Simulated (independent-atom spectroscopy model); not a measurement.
Calculated for a thin film: kinematic factor at the mean atomic weight, Rutherford cross section in the laboratory frame with L'Ecuyer screening, area = atoms × cross section. Energy loss, isotope splitting and nuclear resonances are left out, resolution is ideal, and atoms about as light as the ion give no peak. Conditions: 3 MeV ⁷Li ions, scattering angle 170°.

Question: Which composition gives this spectrum?

| energy (keV) | relative intensity |
| --- | --- |
| 1241 | 9.2 |
| 2316 | 100.0 |
| 2572 | 34.4 |

In this model the signal per atom, relative to the largest, is 0.0443 for the peak at 1241, 0.415 for the peak at 2316, 1.00 for the peak at 2572.

A. Ta₄AgS₈
B. Ta₂AgS₄
C. TaAgS₃
D. TaAg₇S₆

Answer: D. Assignments: 1241 S, 2316 Ag, 2572 Ta. Intensity over signal per atom gives S 9.2/0.0443 ≈ 210, Ag 100.0/0.415 ≈ 240, Ta 34.4/1.00 ≈ 34, in the ratio 6 : 7 : 1.
